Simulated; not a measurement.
Monolayer Te (α-tellurene (1T)-type, P-3m1 in the vacuum cell, 3 atoms) under equal strain ε along x and y, atoms relaxed, PBE (plane waves, PAW). Strained cells keep size and symmetry, so buckling is not allowed; words on stability below refer to the unstrained layer.

```tsv
ε (%)	tension xx (N/m)	gap on the k-mesh (eV)
-4	-1.99	0.86
-2	?	?
0	0.00	0.70
2	0.75	0.61
4	1.37	0.53
```

**Question.** Fit the shown tensions and predict the withheld one.

**Answer.** A parabola gives σ = -0.01 + 42.0ε + (-191)ε² N/m, whose slope estimates C11 + C12. At ε = -0.02 that is -0.93 N/m. The run itself gave -0.89 N/m.

**Question.** Do the same for the gap, with a straight line.

**Answer.** E_g = 0.70 + (-4.14)ε eV gives 0.78 eV. The run gave 0.80 eV.

The layer was typed in or built on a layer type; whether it exists free-standing was not checked. The PBE relaxation kept the symmetry of its start; whether a distortion lowers the energy is not shown. Scalar-relativistic: spin–orbit coupling is off unless named, which matters more the heavier the elements.

Potentials: the later of the program's two PAW sets.
